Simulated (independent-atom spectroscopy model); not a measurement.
## Microprobe k-ratios of GdAlCu

Material: GdAlCu, density 7.087 g/cm³ (from a DFT-relaxed cell). k-ratios are calculated against notional pure-element standards by Monte Carlo with 8000 tracks; absorption is included, secondary fluorescence is not, and H to Be give no line.

Beam 15 keV at normal incidence, take-off angle 40°.

```
 line  mass share (%)  k-ratio  k / mass fraction  escaping fraction  mean depth (nm)
Gd Lα            63.5    0.577               0.91               0.96              180
Al Kα            10.9   0.0575               0.53               0.39              250
Cu Kα            25.6    0.275               1.07               0.95              160
```

Run: 0.68 s of CPU time on 1 thread of Intel(R) Xeon(R) Processor @ 2.60GHz (shared host), peak memory 0.87 GiB. The time includes the standards where they had not yet been cached.
